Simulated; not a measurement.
# Ce: computed property card

Ce:
```yaml
crystal:
  lattice:
    - [0.00000, 2.25969, 2.25969]
    - [2.25969, 0.00000, 2.25969]
    - [2.25969, 2.25969, 0.00000]
  atoms:
    - { symbol: Ce, position: [0.00000, 0.00000, 0.00000] }
```

Space group Fm-3m (No. 225), fcc (Cu type); conventional cell a = b = c = 4.5194 Å, α = β = γ = 90.00°.

Method: plane-wave PAW LDA. Structure relaxed to zero pressure with the same functional. Other levels are named where they apply.

**Cell and energy**

```
Quantity              Result
---------------  -----------
Volume per atom     23.08 Å³
Density          10.08 g/cm³
```

**Electronic structure**

```
Property                                                                   Result
------------------------------------  -------------------------------------------
Electronic character                                            metallic (no gap)
Density of states at the Fermi level  1.8 states/eV per atom (mean over ±0.08 eV)
```

**Magnetism**

```
Item                                               Value
--------------  ----------------------------------------
Magnetic order  non-magnetic (starting moments vanished)
```

Its a lies over 2 % below tabulated measurements, which for a 4f metal can also mean another valence state (as α- against γ-cerium).

The LDA relaxation kept the symmetry of its start. The workflow began spin-polarised and lost its moments. The volume lies over 15 % below that of the usual cell of this phase: another minimum, or an error of the functional. The 4f shell is in the valence. No Hubbard U is applied. Scalar-relativistic: spin–orbit coupling is off unless named, which matters more the heavier the elements.

Potentials: the earlier of the program's two PAW sets. The files were generated under PBE; for other functionals the program regenerates the frozen cores, and for LDA and PBEsol the local potential too.
